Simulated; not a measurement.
Input:

Ti$_{2}$NiS$_{4}$:
```yaml
crystal:
  lattice:
    - [6.37804, 1.70540, 0.00000]
    - [-6.37804, 1.70540, 0.00000]
    - [-2.72244, 0.00000, 5.23472]
  atoms:
    - { symbol: Ti, position: [0.25743, 0.74257, 0.26399] }
    - { symbol: Ti, position: [0.74257, 0.25743, 0.73601] }
    - { symbol: Ni, position: [0.00000, 0.00000, 0.00000] }
    - { symbol: S, position: [0.12009, 0.87991, 0.44717] }
    - { symbol: S, position: [0.87991, 0.12009, 0.55283] }
    - { symbol: S, position: [0.37574, 0.62426, 0.03820] }
    - { symbol: S, position: [0.62426, 0.37574, 0.96180] }
```
The run is spin-polarised; directions of the spins, atom by atom: ↓ ↓ ↑ 0 0 0 0.

This is the r²SCAN-relaxed structure.

Problem. All from plane-wave PAW r²SCAN, unless another level is named. Predict the electronic character.

Solution. metallic (no gap).

Problem. Next, the density of states at the Fermi level?

Solution. 0.30 states/eV per atom (mean over ±0.08 eV).

Problem. Give the formation energy from the elements (no fitted shifts).

Solution. -1.34 eV/atom.

Space group C2/m. The first step of the workflow began from a Materials Project structure, measured or hypothetical; the Crystallography Open Database copy checked does not list it. Whether it is the stable phase at ambient conditions was not checked. The r²SCAN relaxation kept the symmetry of its start, as lowered by the spin order; its stability against distortions is not shown here. Magnetic state: ferrimagnetic, the only order run, not a proven ground state. Other orbital occupations within this spin state were not tried. No Hubbard U is applied. The compound may be a true metal, but semilocal functionals without U, or a wrong spin order, can also close a gap. The references are the lowest solids computed at this level, not always the standard phases.

Potentials: the later of the program's two PAW sets.
